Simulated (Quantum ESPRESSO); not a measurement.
Field gradients of C from a PBE PAW density (pw.x of a modified build of Quantum ESPRESSO, JTH datasets) with the all-electron reconstruction of Petrilli and co-workers, 20 Ha, k-mesh 19×19×11 through Γ:

```xyz
2
Lattice="2.1273 -1.2283 0.0000 2.1273 1.2283 0.0000 -1.3791 0.0000 3.5028" Properties=species:S:1:pos:R:3 pbc="T T T"
C      3.5455     0.0000     0.0003
C     -0.6700     0.0000     3.5025
```
The cell comes from the Materials Project (a computed structure). It is C in C2/m; whether this form has been observed was not checked. Stability against distortions was not tested. The layers lie 3.5 Å apart; this gap hangs on dispersion, and neither it nor the stacking was checked against the measured crystal.

Vzz is the sum of three terms, each taken along its main axis: the smooth valence density, the ions (nucleus and frozen core) with the augmentation charges of all other spheres, and the all-electron minus smooth density in the atom's own sphere. The split hangs on the datasets.  Cores are frozen. Against all-electron runs on small test molecules, this scheme's |Vzz| missed by +9 % on C.

| site | smooth valence density | ions and other spheres | own sphere | Vzz (a.u.) |
|---|---|---|---|---|
| C (atoms 1, 2) | 0.947 | -0.798 | ___ | ___ |

Problem. Some entries are withheld; supply them.

Solution. 
- C (atoms 1, 2), own sphere: 0.167
- C (atoms 1, 2), Vzz (a.u.): 0.316
